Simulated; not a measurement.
**MgH2Ir2 and its competing phases**

Method: DFT PBE, scalar-relativistic, plane waves, PAW. Settings: cutoff 420 eV, Γ-centred meshes spaced at most about 0.3 Å⁻¹, and about 0.25 Å⁻¹ or finer for metals (2π included), Gaussian smearing. No spin polarisation.

Formation energies are uncorrected and refer to the elements' standard structures at the same level (H₂ as a molecule).

All energies are static (0 K, no zero-point motion). These runs have no spin–orbit coupling, which can matter for Ir. With hydrogen, zero-point motion can shift formation energies by some tens of meV/atom.

The competitors are the elements and 5 reference phases of this chemical system (from databases or known types: Mg13Ir3, Mg2Ir3, Mg3Ir, MgH2, MgIr2), relaxed at the same level; other known phases may be missing.

The candidate was reached from: DyGe2Pd2 type (I4/mmm).

```
Mg H Ir
1.0
    -1.89944    1.89944    4.24907
     1.89944   -1.89944    4.24907
     1.89944    1.89944   -4.24907
Mg H Ir
1 2 2
Cartesian
  0.0000 0.0000 0.0000
  0.0000 0.0000 5.9947
  0.0000 0.0000 2.5034
  1.8994 0.0000 2.1245
  0.0000 1.8994 2.1245
```

The lowest competing mixture at this composition:

```
 phase    space group             source  share of atoms  ΔE_f (eV/atom)
H₂ gas              -            element          0.4000           0.000
    Ir              -            element          0.1000           0.000
Mg2Ir3  C2/m (No. 12)  Materials Project          0.5000          -0.334
```

Question: What are the hull's energy here, the candidate's formation energy and its margin?

Answer: The hull lies at -0.167 eV/atom, the weighted sum of the last column. The candidate has 0.090 eV/atom, which is 0.26 eV/atom above it. The candidate matches no cell in the subsets of the Crystallography Open Database and the Materials Project at hand. Such a cell could exist only far from equilibrium.
